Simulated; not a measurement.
Ce2SeO2 in space group P-3m1 (No. 164; Ce on 2d, Se on 1b, O on 2d), PBE (plane waves, PAW), all energies at zero smearing, with the estimated change up to a 700 eV cutoff added, with one set of potentials and settings (totals compare only within such a set). Cell of 5 atoms (2 Ce, 1 Se, 2 O): -19765.024 eV.

```tsv
element	reference phase	E (eV/atom)
Ce	Fm-3m, 1 atoms in the cell	-6575.5970
Se	P3_121, 3 atoms in the cell	-5469.0798
O	C2/m, 4 atoms in the cell, spin-polarised	-565.0000
```

Formation energy per atom, worked out: (-19765.024 − 2×(-6575.5970) − 1×(-5469.0798) − 2×(-565.0000))/5 = -2.950 eV/atom (-285 kJ per mol of atoms), at 0 K, without zero-point energy or fitted corrections.

The first step of the workflow began from a Materials Project structure, measured or hypothetical; the Crystallography Open Database copy checked does not list it. Whether it is the stable phase at ambient conditions was not checked. Symmetry was held in the PBE relaxation; whether a distortion lowers the energy is not shown. Magnetic state: ferromagnetic, chosen from 5 collinear starts compared on coarse meshes (ties went to the first, and starts can fall back to one state), not a proven ground state. The 4f shell is in the valence, and the state reached may lie above the lowest one. No Hubbard U is applied. The references are the lowest solids computed at this level, not always the standard phases (solids in place of the gases). Spin–orbit coupling is left out wherever it is not named.

Potentials: the later of the program's two PAW sets.
